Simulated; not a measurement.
Relaxed-ion elastic tensor of ZrC in space group Pm-3m (No. 221; Zr on 3c, C on 3d) in GPa (Voigt order), the unnamed program at the PBEsol level (PAW); density 5.37 g/cm³, 15.95 Å³ per atom.

```
      1     2     3     4     5     6
-  ----  ----  ----  ----  ----  ----
1   300  75.7  75.7   0.0   0.0   0.0
2  75.7   300  75.7   0.0   0.0   0.0
3  75.7  75.7   300   0.0   0.0   0.0
4   0.0   0.0   0.0  25.0   0.0   0.0
5   0.0   0.0   0.0   0.0  25.0   0.0
6   0.0   0.0   0.0   0.0   0.0  25.0
```

Question: Is the crystal mechanically stable?

Answer: Yes: the smallest eigenvalue of C is 25.0 GPa.

Question: Work out the Voigt, Reuss and Hill averages.

Answer: K_V = 150, K_R = 150, K_H = 150; G_V = 59.8, G_R = 36.2, G_H = 48.0 GPa.

Question: Give Young's modulus, Poisson's ratio, Pugh's ratio and the universal anisotropy index.

Answer: E = 9KG/(3K + G) = 130 GPa; ν = 0.36; K/G = 3.13 (ductile by the Pugh limit of 1.75); A_U = 5G_V/G_R + K_V/K_R − 6 = 3.25.

Question: Estimate the sound speeds and the Debye temperature.

Answer: v_l = √((K + 4G/3)/ρ) = 6320 m/s, v_t = √(G/ρ) = 2990 m/s, mean 3360 m/s; Θ = (h/k)(3n/4πV)^(1/3) v_m = 398 K.

Question: Give the Zener ratio and Young's modulus along [100], [110] and [111].

Answer: A = 2C44/(C11 − C12) = 0.22; 1/E = S11 − 2(S11 − S12 − S44/2)Γ with Γ = 0, 1/4, 1/3 gives 269, 87.0, 71.0 GPa.

Question: Solve the Christoffel equation for the three sound speeds along [100], [110], [111].

Answer: Eigenvalues of C_ijkl n_j n_l equal ρv². In km/s, slowest first: [100] 2.16, 2.16, 7.47; [110] 2.16, 4.57, 6.29; [111] 3.93, 3.93, 5.85.

The start of the workflow was typed in or built on a structure type; neither database checked (COD, Materials Project) lists it. It is not the phase usual at ambient conditions (space group No. 225). The PBEsol relaxation kept the symmetry of its start. At this level the phase is dynamically unstable (imaginary phonons). No spin polarisation was allowed. Its formation energy is positive at this level, so the cell may be metastable or incomplete. As this level gives no gap, shear constants depend on the k-mesh and smearing (Fermi–Dirac, 0.1 eV here).

Potentials: the earlier of the program's two PAW sets. The files were generated under PBE; for other functionals the program regenerates the frozen cores, and for LDA and PBEsol the local potential too.
